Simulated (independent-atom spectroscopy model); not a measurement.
## Microprobe k-ratios of Si₃Ru₂

Material: Si₃Ru₂, density 6.916 g/cm³ (from a DFT-relaxed cell). k-ratios are calculated against notional pure-element standards by Monte Carlo with 8000 tracks; absorption is included, secondary fluorescence is not, and H to Be give no line.

Beam 5 keV at normal incidence, take-off angle 40°.

```tsv
line	mass share (%)	k-ratio	k / mass fraction	escaping fraction	mean depth (nm)
Si Kα	29.4	0.355	1.21	0.96	36
Ru Lα	70.6	0.620	0.88	0.97	28
```

Run: 0.15 s of CPU time on 1 thread of Intel(R) Xeon(R) Processor @ 2.60GHz (shared host), peak memory 0.87 GiB. The time includes the standards where they had not yet been cached.
